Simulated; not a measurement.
## From formation energies to a reaction energy: LaTl3H6

Computed with DFT PBE, scalar-relativistic, plane waves, PAW. Settings: cutoff 420 eV, Γ-centred meshes spaced at most about 0.3 Å⁻¹, and about 0.25 Å⁻¹ or finer for metals (2π included), Gaussian smearing. No spin polarisation.

Formation energies are uncorrected and refer to the elements' standard structures at the same level (H₂ as a molecule).

These are static total energies at zero pressure. Spin–orbit coupling, which can matter for Tl, is left out. With hydrogen, zero-point motion can shift formation energies by some tens of meV/atom.

A trial structure of LaTl3H6 (reached from: random cell; relaxed: space group P4/mmm (No. 123), a = 6.458 Å, c = 4.050 Å) has a formation energy of 0.263 eV/atom. At its composition the lowest mixture among the elements and 9 reference phases computed alike (others may be missing) consists of these:

```
       phase             source  ΔE_f (eV/atom)
  Tl (solid)            element          -0.006
    H2 (gas)            element           0.000
LaH3 (Fm-3m)  Materials Project          -0.570
```

The lowest database cell of Tl (-0.006) lies slightly below the reference, hence the non-zero entry.

Q: Write the balanced decomposition and find its energy per atom, per formula unit and per mole of formula units.

A: Balancing La, Tl and H gives 2 LaTl3H6 → 6 Tl + 3 H2 + 2 LaH3. The left side holds 20 atoms, and the products take 6/20 (Tl), 6/20 (H2) and 8/20 (LaH3) of them. The mixture therefore lies at 6/20 × (-0.006) + 6/20 × (0.000) + 8/20 × (-0.570) = -0.230 eV/atom. The reaction energy is -0.230 − (0.263) = -0.493 eV/atom. Times 10 atoms that is -4.930 eV per LaTl3H6, and times 96.485 it is -476 kJ per mole of LaTl3H6. Decomposition is downhill, so the trial structure is unstable against this mixture. Entropy of the gas would favour the products further at finite temperature.
